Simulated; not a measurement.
CaSi$_{2}$ in space group P-3m1 (No. 164; Ca on 1a, Si on 2d) at seven volumes, plane-wave PAW PBE, shape and atoms relaxed at each. One row is withheld.

```
V (Å³/atom)  P (GPa)
-----------  -------
19.649          6.05
20.297          3.94
20.944          1.85
21.592          0.00
22.240             ?
22.888         -3.00
23.536         -4.21
```

### Question
Fit the shown pressures and predict the withheld one.

### Answer
P = (3/2)B₀(x^(7/2) − x^(5/2))[1 + (3/4)(B′ − 4)(x − 1)] with x = (V₀/V)^(2/3). Least squares on the six rows gives V₀ = 21.612 Å³/atom, B₀ = 56.2 GPa, B′ = 2.80. At V = 22.240, x = 0.9811 and P = -1.55 GPa. The run itself gave -1.61 GPa.

The workflow started from an entry of the Crystallography Open Database (COD). Whether it is the stable phase at ambient conditions was not checked. Symmetry was held in the PBE relaxation; whether a distortion lowers the energy is not shown.

Potentials: the later of the program's two PAW sets.
